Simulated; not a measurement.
# NiO: how the result moves with the method

Structure: NiO in a typed cell, space group C2/m, 4 atoms, 9.06 Å³ an atom.

```
CELL_PARAMETERS angstrom
4.17000 2.08500 2.08500
2.08500 4.17000 2.08500
2.08500 2.08500 4.17000
ATOMIC_POSITIONS crystal
Ni 0.00000 0.00000 0.00000
Ni 0.50000 0.50000 0.50000
O 0.23629 0.23629 0.27741
O 0.76371 0.76371 0.72259
```

Calculated by all-electron full-potential LAPW: PBE, scalar-relativistic, point nuclei, basis target 0.25 meV an atom. Sampling: 4×4×4 Γ-centred k-points, fixed occupations. Collinear spin, started from 2, -2, 0, 0 μB on the atoms as listed. The k mesh is very coarse, so the numbers hold for this mesh alone. A lower state of the open shells, or another order of moments, may exist. Atoms are numbered as listed.

Task: Predict forces, stress and pressure. Where do the moments end?

Result: 
Forces (eV/Å): Ni1 (0.000, 0.000, 0.000); Ni2 (0.000, 0.000, 0.000); O3 (0.132, 0.132, -0.271); O4 (-0.132, -0.132, 0.271).

Pressure 4.19 GPa; stress xx yy zz yz xz xy (GPa, compression positive): 3.94 3.94 4.68 -0.31 -0.31 -0.31.

Absolute spin moment 3.08 μB a cell, net 0.00; in the spheres Ni1 1.41, Ni2 -1.41.

Task: Against the first run, what changes with Dirac core shells (Ni 2p) and a basis target of 0.025 meV?

Result: The pressure stays at 4.19 GPa, and the forces stay within 0.001 eV/Å. Absolute spin moment 3.08 μB a cell, net 0.00; in the spheres Ni1 1.41, Ni2 -1.41.

Run times: of two timed runs behind this (PBE single point; inputs of 4 atoms), the shorter took 54 s of wall time and the longer 68 s, on one thread (processor not recorded). Launch command: `dft run in.yaml --backend cpu --pin off --plain --threads 1 --events-out e.ndjson --runs-dir o`. The hosts were shared, and the program was a development build.
